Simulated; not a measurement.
Simulated powder pattern, Co Kα, λ = 1.79026 Å (kinematic, ideal powder, no thermal factors, no anomalous dispersion; the 30 strongest lines at most, above 1 %, up to 2θ = 90°):

```tsv
2θ (°)	d (Å)	I/Imax (%)
44.95	2.341	49
52.39	2.028	100
77.26	1.434	61
```

The pattern belongs to a structure relaxed with plane-wave PAW PBE.

### Question
Pick the material that matches.
A) Co2Si, P4/nmm (Co on 2a, Co on 2c, Si on 2c)
B) SiC, rock salt
C) GePd, rock salt
D) PbS, rock salt

### Answer
B, SiC, rock salt

### Question
Give the lattice parameters.

### Answer
a = 4.055 Å.

Space group Fm-3m (rock salt). This is a known high-pressure phase of the composition, computed here at zero pressure and temperature. Symmetry was held in the PBE relaxation; its stability against distortions is not shown here. Its formation energy is positive at this level, so the cell may be metastable or incomplete.

Potentials: the later of the program's two PAW sets.
